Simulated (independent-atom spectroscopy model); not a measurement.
Model calculation of the angle-resolved photoelectron peak ratio of a uniform film on a substrate, with effective attenuation lengths from TPP-2M inelastic mean free paths (nominal band gaps) corrected for elastic scattering by the single-scattering albedo, Dirac-Hartree-Slater cross sections, magic-angle geometry in the dipole approximation. Angles are from the surface normal. Film WO₃ (6.82 g/cm³) on SiC (3.21 g/cm³), photon energy 1486.7 eV, peaks W 4d5/2 (film) and C 1s (substrate).

Attenuation lengths: 1.80 nm for the film peak in the film, 1.76 nm for the substrate peak in the film and 2.32 nm in the substrate.

**Question.** The model is R = R∞·[1 − exp(−d/(L_f cos θ))]/exp(−d/(L_s cos θ)), with L_f and L_s the lengths of the film and substrate peaks in the film, and R∞ = 2.779 the ratio of the two bulk signals. How thick is the film?

```tsv
emission angle (°)	film/substrate ratio
0	76.9
10	81.1
20	96.1
30	131
40	220
```

**Answer.** d = 5.9 nm. At normal emission 1 − exp(−d/L_f) = 0.962 and exp(−d/L_s) = 0.0348, which gives R ≈ 76.9.
